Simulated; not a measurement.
Input, command and steps of a relaxation.

```yaml
crystal:
  lattice:
    - [3.9239651138, 0.0, 0.0]
    - [-1.9619825569, 3.3982534721, 0.0]
    - [0.0, 0.0, 5.6056649184]
  atoms:
    - { symbol: Ta, position: [0.0, 0.0, 0.0] }
    - { symbol: Ta, position: [0.0, 0.0, 0.5] }
    - { symbol: Cd, position: [0.3333333333, 0.6666666667, 0.25] }
    - { symbol: Cd, position: [0.6666666667, 0.3333333333, 0.75] }
basis:
  ecutwfc: 420
kpoints:
  mp_grid: { grid: [6, 6, 4] }
hamiltonian:
  xc: pbe
scf:
  occupations: { method: gaussian, width: 0.1 }
  lower_state_search: "off"
output:
  forces: true
  stress: true
  eigenvalues: true
relax:
  adjacent_minimum: "off"
  f_tol: 0.04
  max_steps: 70
  cell: { stress_tol: 0.4 }
```

```bash
dft run input.yaml --threads 1 --pin off --max-ram 2560MiB --backend cpu --events-out ev --progress --plain --runs-dir out
```

Computed with DFT PBE, scalar-relativistic, plane waves, PAW.

Of 11 frames 9 are shown, positions in Å and forces in eV/Å; the SCF threshold varies from step to step. Steps run on the plane waves of an earlier cell, with a Pulay correction in the pressure. The basis is chosen afresh for the last frame, the zero of the energies, and at times for earlier ones too; energy and pressure step there, also at an unchanged geometry. Here that happened at step 9 (-9 meV/atom, 0.7 GPa); the frames before carry an error of that size.

```xyz
4
Lattice="3.9240 0.0000 0.0000 -1.9620 3.3983 0.0000 0.0000 0.0000 5.6057" Properties=species:S:1:pos:R:3:forces:R:3 pbc="T T T" step=1 free_energy_over_end_meV_per_atom=442.27 pressure_GPa=28.43
Ta    0.0000    0.0000    0.0000    0.0000    0.0000    0.0000
Ta    0.0000    0.0000    2.8028    0.0000    0.0000    0.0000
Cd    0.0000    2.2655    1.4014    0.0000    0.0000    0.0000
Cd    1.9620    1.1328    4.2042    0.0000    0.0000    0.0000
4
Lattice="4.1160 0.0000 0.0000 -2.0580 3.5645 0.0000 0.0000 0.0000 5.8626" Properties=species:S:1:pos:R:3:forces:R:3 pbc="T T T" step=2 free_energy_over_end_meV_per_atom=167.74 pressure_GPa=5.54
Ta    0.0000    0.0000    0.0000    0.0000    0.0000    0.0000
Ta    0.0000    0.0000    2.9313    0.0000    0.0000    0.0000
Cd    0.0000    2.3764    1.4657    0.0000    0.0000    0.0000
Cd    2.0580    1.1882    4.3970    0.0000    0.0000    0.0000
4
Lattice="4.2420 0.0000 0.0000 -2.1210 3.6736 0.0000 0.0000 0.0000 5.7491" Properties=species:S:1:pos:R:3:forces:R:3 pbc="T T T" step=3 free_energy_over_end_meV_per_atom=122.15 pressure_GPa=1.62
Ta    0.0000    0.0000    0.0000    0.0000    0.0000    0.0000
Ta    0.0000    0.0000    2.8746    0.0000    0.0000    0.0000
Cd    0.0000    2.4491    1.4373    0.0000    0.0000    0.0000
Cd    2.1210    1.2245    4.3118    0.0000    0.0000    0.0000
4
Lattice="4.4276 0.0000 0.0000 -2.2138 3.8344 0.0000 0.0000 0.0000 5.4724" Properties=species:S:1:pos:R:3:forces:R:3 pbc="T T T" step=4 free_energy_over_end_meV_per_atom=34.67 pressure_GPa=-0.95
Ta    0.0000    0.0000    0.0000    0.0000    0.0000    0.0000
Ta    0.0000    0.0000    2.7362    0.0000    0.0000    0.0000
Cd    0.0000    2.5563    1.3681    0.0000    0.0000    0.0000
Cd    2.2138    1.2781    4.1043    0.0000    0.0000    0.0000
4
Lattice="4.5664 0.0000 0.0000 -2.2832 3.9546 0.0000 0.0000 0.0000 5.2000" Properties=species:S:1:pos:R:3:forces:R:3 pbc="T T T" step=5 free_energy_over_end_meV_per_atom=12.42 pressure_GPa=-0.75
Ta    0.0000    0.0000    0.0000    0.0000    0.0000    0.0000
Ta    0.0000    0.0000    2.6000    0.0000    0.0000    0.0000
Cd    0.0000    2.6364    1.3000    0.0000    0.0000    0.0000
Cd    2.2832    1.3182    3.9000    0.0000    0.0000    0.0000
4
Lattice="4.5280 0.0000 0.0000 -2.2640 3.9214 0.0000 0.0000 0.0000 5.2264" Properties=species:S:1:pos:R:3:forces:R:3 pbc="T T T" step=7 free_energy_over_end_meV_per_atom=10.36 pressure_GPa=0.18
Ta    0.0000    0.0000    0.0000    0.0000    0.0000    0.0000
Ta    0.0000    0.0000    2.6132    0.0000    0.0000    0.0000
Cd    0.0000    2.6143    1.3066    0.0000    0.0000    0.0000
Cd    2.2640    1.3071    3.9198    0.0000    0.0000    0.0000
4
Lattice="4.5250 0.0000 0.0000 -2.2625 3.9187 0.0000 0.0000 0.0000 5.2446" Properties=species:S:1:pos:R:3:forces:R:3 pbc="T T T" step=8 free_energy_over_end_meV_per_atom=10.30 pressure_GPa=-0.08
Ta    0.0000    0.0000    0.0000    0.0000    0.0000    0.0000
Ta    0.0000    0.0000    2.6223    0.0000    0.0000    0.0000
Cd    0.0000    2.6125    1.3112    0.0000    0.0000    0.0000
Cd    2.2625    1.3062    3.9335    0.0000    0.0000    0.0000
4
Lattice="4.5250 0.0000 0.0000 -2.2625 3.9187 0.0000 0.0000 0.0000 5.2446" Properties=species:S:1:pos:R:3:forces:R:3 pbc="T T T" step=9 free_energy_over_end_meV_per_atom=1.07 pressure_GPa=0.62
Ta    0.0000    0.0000    0.0000    0.0000    0.0000    0.0000
Ta    0.0000    0.0000    2.6223    0.0000    0.0000    0.0000
Cd    0.0000    2.6125    1.3112    0.0000    0.0000    0.0000
Cd    2.2625    1.3062    3.9335    0.0000    0.0000    0.0000
4
Lattice="4.5520 0.0000 0.0000 -2.2760 3.9421 0.0000 0.0000 0.0000 5.2242" Properties=species:S:1:pos:R:3:forces:R:3 pbc="T T T" step=11 free_energy_over_end_meV_per_atom=0.00 pressure_GPa=0.16
Ta    0.0000    0.0000    0.0000    0.0000    0.0000    0.0000
Ta    0.0000    0.0000    2.6121    0.0000    0.0000    0.0000
Cd    0.0000    2.6281    1.3060    0.0000    0.0000    0.0000
Cd    2.2760    1.3140    3.9181    0.0000    0.0000    0.0000
```

The start puts this composition into another compound's structure type, which needn't suit it. At the end the space group is P6_3/mmc (tolerance 0.05 Å).

It took 21 s on 1 thread of Intel(R) Xeon(R) 6975P-C (Granite Rapids) (shared host), peak memory 0.43 GiB.

The k mesh is coarse. Spin–orbit coupling is left out, which can shift energies with elements as heavy as these.